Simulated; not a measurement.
# How far is this MgCd2Se from the hull?

Theory: DFT PBE, scalar-relativistic, plane waves, PAW. All cells share a 420 eV cutoff and Γ-centred k meshes spaced about 0.3 Å⁻¹ or finer (0.25 for metals, 2π included). No spin polarisation.

Energies over the elements count from the elements' standard structures at the same level, with no fitted energy shifts.

These are static total energies at zero pressure. The reference form of Se is held partly by dispersion forces, which this level lacks.

The competitors are the elements and 14 reference phases of this chemical system (from databases or known types, among them CdSe, CdSe2, Mg15Cd, Mg2Cd, Mg3Cd, Mg5Cd, Mg7Cd, MgCd), relaxed at the same level; other known phases may be missing.

The candidate was reached from: a cell proposed by chemical analogy.

```yaml
crystal:
  lattice:
    - [3.92802, 0.00000, 0.00000]
    - [0.00000, 3.92802, 0.00000]
    - [0.00000, 0.00000, 12.09754]
  atoms:
    - { symbol: Mg, position: [0.00000, 0.50000, 0.87657] }
    - { symbol: Mg, position: [0.50000, 0.00000, 0.12344] }
    - { symbol: Cd, position: [0.00000, 0.50000, 0.33975] }
    - { symbol: Cd, position: [0.50000, 0.00000, 0.66025] }
    - { symbol: Cd, position: [0.50000, 0.00000, 0.41489] }
    - { symbol: Cd, position: [0.00000, 0.50000, 0.58511] }
    - { symbol: Se, position: [0.00000, 0.50000, 0.10992] }
    - { symbol: Se, position: [0.50000, 0.00000, 0.89008] }
```

Question: Into what would it decompose?

Answer: Its formation energy is -0.456 eV/atom. The lowest competing mixture at this composition is this:

| phase | space group | source | share of atoms | ΔE_f (eV/atom) |
| --- | --- | --- | --- | --- |
| Cd | - | element | 0.5000 | -0.0060 |
| MgSe | P6_3mc (No. 186) | Materials Project | 0.5000 | -1.261 |

The lowest database cell of Cd (-0.0060) lies slightly below the reference, hence the non-zero entry.

The mixture lies at -0.633 eV/atom, and the candidate lies 177 meV/atom above it (178 meV/atom from unrounded values). It is metastable at best. Phonons aren't part of this comparison.
